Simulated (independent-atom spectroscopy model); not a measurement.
## Ion backscattering of Mg₃Te₂Pb₆WO₁₈

Material: Mg₃Te₂Pb₆WO₁₈, density 8.575 g/cm³ (from a DFT-relaxed cell). Calculated for a thin film: kinematic factor at the mean atomic weight, Rutherford cross section in the laboratory frame with L'Ecuyer screening, area = atoms × cross section. Energy loss, isotope splitting and nuclear resonances are left out, resolution is ideal, and atoms about as light as the ion give no peak.

Conditions: 0.3 MeV ¹H ions, scattering angle 165°.

```csv
energy (keV),assignment,relative intensity,kinematic factor,cross section (b/sr)
234.1,O,3.0,0.7805,0.944
254.9,Mg,1.1,0.8496,2.13
290.8,Te,13.8,0.9694,39.0
293.6,W,13.7,0.9787,77.4
294.3,Pb,100.0,0.9811,94.3
```

Question: How do the shares of the listed intensity compare with the atomic fractions?

Answer: Pb: 76.0 % of the intensity, 20.0 % of the atoms; Te: 10.5 % of the intensity, 6.7 % of the atoms; W: 10.4 % of the intensity, 3.3 % of the atoms; O: 2.3 % of the intensity, 60.0 % of the atoms; Mg: 0.9 % of the intensity, 10.0 % of the atoms. The Rutherford cross section grows roughly as Z².
